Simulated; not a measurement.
## Relaxing a structure of Ba

The start is a generated cell, Ba placed in the AFLOW prototype A_tI8_139_h (as in C). The cell and all atomic positions are relaxed at zero pressure with r2SCAN (plane waves to 500 eV, PAW, scalar-relativistic). First-step values are on the input's coarse k-mesh.

Input (later rounds restart from its end on a renewed k-mesh):
Input:
```yaml
crystal:
  lattice:
    - [-4.7939916, 4.7939916, 2.7522424]
    - [4.7939916, -4.7939916, 2.7522424]
    - [4.7939916, 4.7939916, -2.7522424]
  atoms:
    - { symbol: Ba, position: [0.17916, 0.17916, 0.35832] }
    - { symbol: Ba, position: [0.82084, 0.17916, 0] }
    - { symbol: Ba, position: [0.17916, 0.82084, 0] }
    - { symbol: Ba, position: [0.82084, 0.82084, 0.64168] }
basis: { ecutwfc: 500, ecutrho_ratio: 4, xc_grid: 3, fft_grid_basis: typed }
kpoints: { mp_grid: { grid: [7, 7, 7] } }
hamiltonian:
  xc: r2scan
  dispersion: none
  pseudopotentials: { paw: { folder: ./paw }, kind: paw }
scf: { occupations: { method: fermi_dirac, width: 0.05 } }
relax: { f_tol: 0.01, max_steps: 100, cell: { stress_tol: 0.02 } }
output: { forces: true, stress: true }
```

Question: How much energy is released per atom?

Answer: 0.30 eV/atom.

Question: What band gap does the relaxed structure have at this level?

Answer: Zero (metallic).

Question: Give the final cell and atomic positions.

Answer: 
```cif
data_Ba8
_chemical_formula_sum 'Ba8'
_space_group_name_H-M_alt 'I4/mmm'
_space_group_IT_number 139
_space_group_name_Hall '-I 4 2'
_cell_length_a 13.99208
_cell_length_b 13.99208
_cell_length_c 4.10904
_cell_angle_alpha 90.000
_cell_angle_beta 90.000
_cell_angle_gamma 90.000
loop_
_atom_site_label
_atom_site_type_symbol
_atom_site_symmetry_multiplicity
_atom_site_Wyckoff_symbol
_atom_site_fract_x
_atom_site_fract_y
_atom_site_fract_z
_atom_site_occupancy
Ba1 Ba 8 h 0.14652 0.14652 0.00000 1
```
(The calculation used a cell of 4 atoms; values per cell refer to that cell.)

The space group stays I4/mmm (No. 139) (the run could not lower it), with 4 atoms in the primitive cell. Final values are on a 12×12×12 k-mesh of the relaxed cell. No spin polarisation in the result.

The run could not lose the symmetry of its start, so the end can be a saddle point.

The relaxed structure here is a generated cell of Ba: the first start was made by placing the elements on the sites of a structure type, and the end was not matched to a known phase here, so it may be hypothetical. Known forms of Ba include space group No. 229.
